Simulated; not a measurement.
With PBE (plane waves, PAW), FeP₄ in the orthorhombic phase (C222_1; Fe on 4b, P on 8c, P on 8c) relaxes to a = 5.011 Å, b = 10.240 Å, c = 5.537 Å. Fe has 6 nearest neighbours from 2.17 Å (octahedral). Its formation energy from the elements is -0.40 eV/atom, with no fitted shifts.

The Kohn–Sham gap is 0.81 eV (indirect). Electrons at the band edge weigh 0.36, 0.60, 1.2 mₑ (principal values). The hole mass is 0.44, 0.67, 1.1 mₑ (principal values).

An equation-of-state fit gives a bulk modulus of 140 GPa.

The first step of the workflow began from a Materials Project structure, measured or hypothetical; the Crystallography Open Database files this formula in space group No. 20, but the cells were not matched. Its standing as an ambient phase is unchecked. The PBE relaxation kept the symmetry of its start; whether a distortion lowers the energy is not shown. The run is not spin-polarised. The references are the lowest solids computed at this level, not always the standard phases.

Potentials: the later of the program's two PAW sets.
